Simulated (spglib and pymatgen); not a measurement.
# PbF2: one structure

Given:

```yaml
crystal:
  lattice:
    - [0.00000, 2.95795, 2.95795]
    - [2.95795, 0.00000, 2.95795]
    - [2.95795, 2.95795, 0.00000]
  atoms:
    - { symbol: Pb, position: [0.00000, 0.00000, 0.00000] }
    - { symbol: F, position: [0.75000, 0.75000, 0.75000] }
    - { symbol: F, position: [0.25000, 0.25000, 0.25000] }
```

Q: What is the symmetry of this crystal? Give space group, standard cell and sites.

A: Cubic, point group m-3m, Pearson symbol cF12, fluorite structure; the primitive cell holds 3 atoms. Sites, in one of the equivalent choices of origin:

Space group Fm-3m (No. 225); a = b = c = 5.9159 Å, α = β = γ = 90.00°

| atom | site | symmetry | x | y | z |
|---|---|---|---|---|---|
| Pb | 4a | m-3m | 0.0000 | 0.0000 | 0.0000 |
| F | 8c | -43m | 0.2500 | 0.2500 | 0.2500 |

The structure is the DFT-relaxed one (GGA, GGA+U or r2SCAN) of Materials Project entry mp-315. Analysis: spglib and pymatgen, 0.01 Å.
